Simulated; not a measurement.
**How far is this CoSi3Ru2 from the hull?**

The calculation used DFT PBE, scalar-relativistic, plane waves, PAW. Settings: cutoff 420 eV, Γ-centred meshes spaced at most about 0.3 Å⁻¹, and about 0.25 Å⁻¹ or finer for metals (2π included), Gaussian smearing. Cells run with spin keep no moment; the others have no spin polarisation.

Formation energies are uncorrected and refer to the elements' standard structures at the same level.

These are static total energies at zero pressure.

The competitors are the elements and 11 reference phases of this chemical system (from databases or known types, among them Co2Si, Co3Ru, Co3Si, CoRu, CoSi, CoSi2, CoSi3, Si2Ru), relaxed at the same level; other known phases may be missing.

The candidate was reached from: Ru/Co ordered on a cell of SiRu.

```cif
data_structure
_symmetry_space_group_name_H-M 'P4/mmm'
_symmetry_Int_Tables_number 123
_cell_length_a 2.9168
_cell_length_b 2.9168
_cell_length_c 8.4969
_cell_angle_alpha 90.000
_cell_angle_beta 90.000
_cell_angle_gamma 90.000
_cell_volume 72.29
loop_
_atom_site_label
_atom_site_type_symbol
_atom_site_symmetry_multiplicity
_atom_site_Wyckoff_symbol
_atom_site_fract_x
_atom_site_fract_y
_atom_site_fract_z
_atom_site_occupancy
Co1 Co 1 a 0.00000 0.00000 0.00000 1
Si1 Si 2 h 0.50000 0.50000 0.84697 1
Si2 Si 1 d 0.50000 0.50000 0.50000 1
Ru1 Ru 2 g 0.00000 0.00000 0.67387 1
```

The lowest competing mixture at this composition:

| phase | space group | source | share of atoms | ΔE_f (eV/atom) |
| --- | --- | --- | --- | --- |
| CoSi | P2_13 (No. 198) | Materials Project | 0.3333 | -0.606 |
| SiRu | P2_13 (No. 198) | Materials Project | 0.6667 | -0.633 |

Task: What are the hull's energy here, the candidate's formation energy and its margin?

Result: The hull lies at -0.624 eV/atom, the weighted sum of the last column. The candidate has -0.535 eV/atom, which is 89 meV/atom above it. The candidate matches no cell in the subsets of the Crystallography Open Database and the Materials Project at hand. It is metastable at best. Checks: no imaginary mode at Γ (other wave vectors untested).
